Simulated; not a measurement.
An input:

Input:
```yaml
crystal:
  lattice:
    - [-1.866651826, 1.866651826, 1.866651826]
    - [1.866651826, -1.866651826, 1.866651826]
    - [1.866651826, 1.866651826, -1.866651826]
  atoms:
    - { symbol: Sn, position: [0.0, 0.0, 0.0] }
kpoints:
  mp_grid: { grid: [15, 15, 15] }
  band_path:
    path:
      - [[0.0, 0.0, 0.0], [0.5, -0.5, 0.5], [0.0, 0.0, 0.5], [0.0, 0.0, 0.0], [0.25, 0.25, 0.25], [0.5, -0.5, 0.5]]  # Γ-H-N-Γ-P-H
      - [[0.25, 0.25, 0.25], [0.0, 0.0, 0.5]]  # P-N
    npoints: 18
basis: { xc_grid: 2 }
hamiltonian:
  xc: pbesol
  pseudopotentials: { kind: paw }
scf:
  n_extra_bands: 8
  convergence: { dr2_threshold: 0.0000000001 }
  occupations: { method: gaussian, width: 0.1 }
checkpoint: { write: metal.run }
output:
  forces: true
  stress: true
  eigenvalues: true
  cutoff_correction: 700 eV
  dos:
    e_range: [-15.0, 12.0]
    de: 0.05
    nscf_kmesh: { grid: [23, 23, 23] }
    projected: { site_lists: { cell: [Sn] } }
```

Problem. How many symmetry operations and irreducible k-points will the run report?

Solution. 48 operations, 120 of 3375 k-points.

Problem. With a cutoff of 420 eV, how many plane waves at Γ?

Solution. 531.

It took about 24 core-seconds (a rough figure) on shared server cores.

Space group Im-3m (bcc (W type)). The first step of the workflow began from a Materials Project structure, measured or hypothetical; the Crystallography Open Database copy checked does not list it. It is not the phase usual at ambient conditions (space group No. 141). The cell was relaxed with PBEsol under the symmetry of its start. At this level the phase is mechanically unstable. Scalar-relativistic: spin–orbit coupling is off unless named, which matters more the heavier the elements.

Potentials: the later of the program's two PAW sets.

The program is a plane-wave DFT code.
